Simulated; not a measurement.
**How far is this KTe4 from the hull?**

Theory: DFT PBE, scalar-relativistic, plane waves, PAW. All cells share a 420 eV cutoff and Γ-centred k meshes spaced at most about 0.3 Å⁻¹ (about 0.25 or finer for metals, 2π included). No spin polarisation.

The zero of energy is the elements' standard structures at the same level; no fitted shifts are applied.

These are static total energies at zero pressure. These runs have no spin–orbit coupling, which can matter for Te. In KTe4 R-3m an odd number of electrons in the primitive cell allows no gap without spin; a larger cell or a magnetic state could open one. The reference form of Te is held partly by dispersion forces, which this level lacks.

The competitors are the elements and 4 reference phases of this chemical system (from databases or known types: K2Te, K2Te3, K5Te3, KTe), relaxed at the same level; other known phases may be missing.

The candidate was reached from: ordered superstructure of bcc.

```cif
data_structure
_symmetry_space_group_name_H-M 'R-3m:H'
_symmetry_Int_Tables_number 166
_cell_length_a 5.6802
_cell_length_b 5.6802
_cell_length_c 17.6149
_cell_angle_alpha 90.000
_cell_angle_beta 90.000
_cell_angle_gamma 120.000
_cell_volume 492.20
loop_
_atom_site_label
_atom_site_type_symbol
_atom_site_symmetry_multiplicity
_atom_site_Wyckoff_symbol
_atom_site_fract_x
_atom_site_fract_y
_atom_site_fract_z
_atom_site_occupancy
K1 K 3 b 0.33333 0.66667 0.16667 1
Te1 Te 6 c 0.00000 0.00000 0.27659 1
Te2 Te 6 c 0.00000 0.00000 0.08122 1
```

The lowest competing mixture at this composition:

```json
{"phase": "Te", "space group": "-", "source": "element", "share of atoms": "0.5000", "ΔE_f (eV/atom)": "0.000"}
{"phase": "K2Te3", "space group": "Pnma (No. 62)", "source": "Materials Project", "share of atoms": "0.5000", "ΔE_f (eV/atom)": "-0.725"}
```

Task: What are the hull's energy here, the candidate's formation energy and its margin?

Result: The hull lies at -0.362 eV/atom, the weighted sum of the last column. The candidate has -0.127 eV/atom, which is 0.23 eV/atom above it (0.24 eV/atom from unrounded values). The candidate matches no cell in the subsets of the Crystallography Open Database and the Materials Project at hand. A phase this far over the hull is unlikely to be made. It holds Te–Te pairs (shortest 2.86 Å).
